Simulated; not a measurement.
Values for one crystal, relaxed and computed with PBEsol (plane waves, PAW); other levels are named.

- Volume per atom: 15.89 Å³
- Electronic character: metallic (no gap)
- Elastic constants (relaxed ions, GPa): C11 = 182, C12 = 77.3, C13 = 67.8, C33 = 203, C44 = 44.5
- Debye temperature from the elastic constants: 544 K
- Density of states at the Fermi level: 0.18 states/eV per atom (mean over ±0.08 eV)
- Hill bulk and shear moduli: 110 and 51.3 GPa
- Young's modulus: 133 GPa

Question: Which compound is it?
(A) GaSb, NiAs type
(B) CoP, CsCl type
(C) AlP, NiAs type
(D) SiMo2C, P6_3/mmc (Si on 2d, Mo on 4f, C on 2a)

Answer: C, AlP, NiAs type

The start of the workflow was typed in or built on a structure type; neither database checked (COD, Materials Project) lists it. It is not the phase usual at ambient conditions (space group No. 216). The PBEsol relaxation kept the symmetry of its start; of distortions, only those at the zone centre were tested. As this level gives no gap, shear constants depend on the k-mesh and smearing (Fermi–Dirac, 0.1 eV here). On the denser mesh and wider smearing of the elastic run this cell carries a stress of 0.5 GPa.

Potentials: the earlier of the program's two PAW sets. The files were generated under PBE; for other functionals the program regenerates the frozen cores, and for LDA and PBEsol the local potential too.
